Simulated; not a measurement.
## From a trial cell to the properties of PaNiC₂ (CeNiC2-type structure)

Level of theory: DFT, PBE, scalar-relativistic, collinear spin; plane waves to 420 eV with PAW datasets, Γ-centred 10×10×10 mesh, 0.05 eV Gaussian smearing; PAW files: the program's generated set soft_2.

The structure was built from a prototype; whether the compound forms in it isn't claimed.

The start:

```cif
data_structure
_symmetry_space_group_name_H-M 'P 1'
_symmetry_Int_Tables_number 1
_cell_length_a 3.8691
_cell_length_b 3.8246
_cell_length_c 3.8246
_cell_angle_alpha 72.908
_cell_angle_beta 90.000
_cell_angle_gamma 90.000
_cell_volume 54.10
loop_
_atom_site_label
_atom_site_type_symbol
_atom_site_fract_x
_atom_site_fract_y
_atom_site_fract_z
_atom_site_occupancy
Pa1 Pa 0.00000 0.00000 0.00000 1
Ni1 Ni 0.50000 0.38560 0.38560 1
C1 C 0.50000 0.55360 0.86360 1
C2 C 0.50000 0.86360 0.55360 1
```

Starting moments (μB, in the order of the atoms): 2.0, 0.8, 0.0, 0.0.

The first steps of the search for zero pressure:

| run | level | k-mesh | kind | V (Å³/atom) | P (GPa) | gap on the mesh (eV) | largest moment (μB) |
| --- | --- | --- | --- | --- | --- | --- | --- |
| 1 | PBE | 6×6×6 | fixed cell | 13.52 | -11.9 | metal | 0.18 |

(1) At which volume does PBE reach zero pressure?

Answer:

(1) 12.39 Å³/atom, about 8.3 % under the start.

The steps that followed:

| run | level | k-mesh | kind | V (Å³/atom) | P (GPa) | E − E(final) (meV/atom) | gap on the mesh (eV) | largest moment (μB) |
| --- | --- | --- | --- | --- | --- | --- | --- | --- |
| 2 | PBE | 6×6×6 | shape and atoms relaxed, volume fixed | 13.52 | -14.3 | – | metal | 0.00 |
| 3 | PBE | 6×6×6 | shape and atoms relaxed, volume fixed | 12.85 | -6.7 | – | metal | 0.00 |
| 4 | PBE | 6×6×6 | shape and atoms relaxed, volume fixed | 12.38 | 0.1 | – | metal | 0.00 |
| 5 | PBE | 10×10×10 | shape and atoms relaxed, volume fixed | 12.38 | 0.2 | 0.0 | metal | 0.00 |
| 6 | PBE | 10×10×10 | shape and atoms relaxed, volume fixed | 12.43 | -0.6 | 0.1 | metal | 0.00 |
| 7 | PBE | 10×10×10 | shape and atoms relaxed, volume fixed | 12.39 | 0.0 | 0.0 | metal | 0.00 |

Cell and atoms are those of this level's equilibrium.

The final structure (symmetry read at 0.01 Å). The structure is orthorhombic, space group Amm2 (No. 38). The conventional cell has a = 3.652 Å, b = 4.491 Å, c = 6.046 Å, α = 90.00°, β = 90.00°, γ = 90.00°. Pa (site symmetry mm2) is surrounded by 8 C at 2.65 to 2.68 Å and 6 Ni at 2.95 to 3.04 Å. Ni (site symmetry mm2) is surrounded by 4 C at 1.93 to 1.97 Å. Around C (site symmetry m) lie 1 C at 1.45 Å. (Shells end 15 % past the nearest neighbour.)

```tsv
atom	site	symmetry	x	y	z
Pa	2a	mm2	0.0000	0.5000	0.4975
Ni	2b	mm2	0.5000	0.5000	0.8994
C	4e	m..	0.5000	0.3387	0.2030
```

None of 1 magnetic starts ended more than 0.5 meV/atom under the solution without spin polarisation. At the final geometry the gap, band path included, is zero (metallic) and no site carries a moment. The runs in the table took roughly 40 core-minutes.

**What lies behind the numbers.**

With 39 valence electrons in the calculation's cell and no magnetic order, the bands, two electrons each, can't all be full or empty: band theory demands a metal. (Only strong correlation, outside this picture, could make a Mott insulator of it.)

No spin–orbit coupling, a notable omission for heavy elements. The starting moments died out; a magnetic state reached from other starts isn't excluded.
